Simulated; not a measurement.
# Data sheet: MgAl3N3O (DFT)

MgAl$_{3}$N$_{3}$O:
```
CELL_PARAMETERS angstrom
      5.04493     0.00000     0.00000
      0.00000     3.15421     0.00000
     -0.01139     0.00000     5.49595
ATOMIC_POSITIONS crystal
  Mg 0.48981 0.00000 0.33417
  Al 0.01478 0.50000 0.15421
  O  0.90525 0.00000 0.33432
  N  0.37084 0.50000 0.15113
  Al 0.48664 0.50000 0.83566
  Al 0.00731 0.00000 0.67788
  N  0.87237 0.50000 0.83096
  N  0.37301 0.00000 0.68167
```

Space group Pm (No. 6); conventional cell a = 5.0449 Å, b = 3.1542 Å, c = 5.4960 Å, α = γ = 90.00°, β = 90.12°.

Method: DFT-PBEsol with PAW potentials. The cell and atoms are relaxed at this level. Other levels are named where they apply.

**Cell and energy**

- Volume per atom = 10.93 Å³
- Density = 3.10 g/cm³
- Formation energy from the elements (no fitted shifts) = -1.58 eV/atom

**Electronic structure**

- Band gap = 1.80 eV (direct)
- Valence-band maximum = at Γ
- Conduction-band minimum = at Γ
- Electron effective mass = 0.27, 0.29, 0.29 mₑ (principal values)
- Hole effective mass = 0.36, 7.6, 21 mₑ (principal values)
- HSE06 gap on the PBEsol cell = 3.18 eV

**Mechanics**

* **Bulk modulus (Birch–Murnaghan fit)**: 164 GPa
* **Pressure derivative B′**: 4.0
* **Elastic constants (relaxed ions, GPa)**: C11 = 265, C22 = 307, C33 = 291, C12 = 97.9, C13 = 98.6, C23 = 116, C44 = 84.3, C55 = 82.6, C66 = 87.0, C15 = 0.3, C25 = -1.9, C35 = -2.0, C46 = -2.1
* **Mechanical stability**: stable (all eigenvalues of C positive)
* **Hill bulk and shear moduli**: 165 and 87.3 GPa
* **Young's modulus**: 223 GPa
* **Poisson's ratio**: 0.27
* **Debye temperature from the elastic constants**: 793 K
* **Piezoelectric stress constants (proper, relaxed ions, C/m²)**: e11 = 1.57, e12 = -0.59, e13 = -0.63, e15 = -0.03, e24 = -0.49, e26 = -0.40, e31 = 0.03, e32 = -0.36, e33 = 0.46, e35 = -0.38

**Dielectric response**

* **Electronic dielectric constant ε∞ (DFPT)**: 4.53 (xx), 4.29 (yy), 4.24 (zz)
* **Static dielectric constant ε0 (ions relaxed, cell fixed)**: 8.97 (xx), 8.93 (yy), 8.70 (zz)
* **Born charges (a third of the trace)**: Mg +1.79, Al +2.46 to +2.70, O -2.28, N -2.48 to -2.35 e

**Phonons**

Highest zone-centre frequency (without LO–TO term): 786 cm^-1
Zone-centre stability: no imaginary mode at Γ

The start of the workflow was typed in or built on a structure type; neither database checked (COD, Materials Project) lists it. Its standing as an ambient phase is unchecked. The cell was relaxed with PBEsol under the symmetry of its start. Signs of piezoelectric constants follow the polarity of the cell as given. The references are the lowest solids computed at this level, not always the standard phases (solids in place of the gases).

Potentials: the earlier of the program's two PAW sets. The files were generated under PBE; for other functionals the program regenerates the frozen cores, and for LDA and PBEsol the local potential too.
